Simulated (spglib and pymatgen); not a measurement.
The cell below is in an arbitrary setting: basis, origin, orientation and order of atoms are not standard.

```
CELL_PARAMETERS angstrom
      2.11073     3.65590     0.00000
      2.11073    -3.65590     6.81672
     -2.11073    -3.65590    -6.81672
ATOMIC_POSITIONS crystal
  Mg 0.62094 0.21421 0.86023
  Mg 0.12094 0.54755 0.69356
  Se 0.24256 0.21421 0.48185
  Se 0.74256 0.54755 0.31518
```

Find the space group, the conventional cell and the occupied Wyckoff positions.

Hexagonal, point group 6mm, Pearson symbol hP4, wurtzite structure; the primitive cell holds 4 atoms. Sites, in one of the equivalent choices of origin:

Space group P6₃mc (No. 186); a = b = 4.2215 Å, c = 6.8167 Å, α = β = 90.00°, γ = 120.00°

```
atom  site  symmetry       x       y       z
----  ----  --------  ------  ------  ------
Mg      2b       3m.  0.6667  0.3333  0.4983
Se      2b       3m.  0.3333  0.6667  0.3767
```

Coordinates from mp-1018040 of the Materials Project (computed, not measured). Worked out with spglib and pymatgen to 0.01 Å.
